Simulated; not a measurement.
W (fcc, Cu type)

```yaml
crystal:
  lattice:
    - [0.00000, 1.99893, 1.99893]
    - [1.99893, 0.00000, 1.99893]
    - [1.99893, 1.99893, 0.00000]
  atoms:
    - { symbol: W, position: [0.00000, 0.00000, 0.00000] }
```

The cubic crystal is stretched along [111] and shrunk across it (ratios over 1), or the reverse (ratios under 1); the ratio is the stretch along the axis over the stretch across it, 1 for the crystal above. The volume and the fractional atomic positions are held.

Calculation: PBEsol (plane waves to 420 eV, PAW, scalar-relativistic). Energies are extrapolated to zero smearing. Stress and pressure are positive under compression. Meshes differ from point to point; differences under 0.01 eV/atom mean nothing. k meshes: 18×18×18, 19×19×19, 20×20×20, 21×21×21. Spin-orbit coupling is left out, though W is heavy. The PAW data are the program's earlier set. This is one of several known forms of W; the measured ambient cells at hand have space group No. 229. W is run without spin polarisation. W was relaxed with its symmetry unable to fall. The zero of ΔE is the cubic cell at ratio 1.

```csv
ratio,P (GPa),ΔE (eV/atom)
0.220,-1.1,(withheld)
0.250,(withheld),-0.49
0.289,-1.4,(withheld)
0.357,13.9,(withheld)
0.426,26.0,0.94
0.494,30.0,1.17
0.500,30.0,1.17
0.563,27.8,1.04
0.631,21.1,0.69
0.700,13.9,(withheld)
0.769,7.6,0.07
0.837,3.7,-0.06
0.906,1.7,-0.06
0.974,0.2,-0.01
1.000,0.0,0.00
1.043,0.5,-0.01
1.111,2.7,0.01
1.180,6.9,0.10
```

### Question
Complete the blanks.

### Answer

- 0.220, ΔE (eV/atom): -0.30
- 0.250, P (GPa): -5.5
- 0.289, ΔE (eV/atom): -0.33
- 0.357, ΔE (eV/atom): 0.35
- 0.700, ΔE (eV/atom): 0.34

(A scan under strain: stresses follow from slopes of the energy per volume, elastic moduli from its curvatures.)
